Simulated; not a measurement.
LiZnPS$_{4}$ (space group I-4)

Space group I-4 (No. 82); a = b = 5.7295 Å, c = 8.8769 Å, α = β = γ = 90.00°

| atom | site | symmetry | x | y | z |
|---|---|---|---|---|---|
| Li | 2b | -4.. | 0.0000 | 0.0000 | 0.5000 |
| Zn | 2a | -4.. | 0.0000 | 0.0000 | 0.0000 |
| P | 2d | -4.. | 0.5000 | 0.0000 | 0.2500 |
| S | 8g | 1 | 0.2729 | 0.2131 | 0.1352 |
(The calculation used a cell of 7 atoms; values per cell refer to that cell.)

The volume is varied about the relaxed value V₀ at fixed cell shape. The atoms relax within the cell's symmetry.

These are PBEsol (plane waves to 420 eV, PAW, scalar-relativistic) values and carry that method's errors. k mesh 8×8×8 (Γ-centred), Fermi-Dirac smearing 0.05 eV. E stands for the smeared free energy. With the shape held, the modulus is that of even scaling; a crystal free to change shape is softer. LiZnPS4 was relaxed with its symmetry unable to fall. ΔE is measured from the relaxed starting cell.

```
V (Å³/atom)  ΔE (meV/atom)
-----------  -------------
17.484                70.3
18.317                36.5
19.149                15.1
19.982                 3.5
20.814                 0.0
21.647                 3.1
22.479                11.8
23.312                25.0
24.145                41.9
```

Problem. What is the fitted pressure derivative B₀′?

Solution. 3.9.

Problem. What bulk modulus at fixed cell shape B₀ follows from a third-order Birch-Murnaghan fit?

Solution. 32.0 GPa. Check by three points about V = 20.814 Å³/atom, step 0.833: d²E/dV² ≈ (3.5 − 2·0.0 + 3.1) meV / 0.833² = 0.00952 eV/Å⁶, and V·d²E/dV² × 160.2 = 31.8 GPa.

(A scan under strain: stresses follow from slopes of the energy per volume, elastic moduli from its curvatures.)
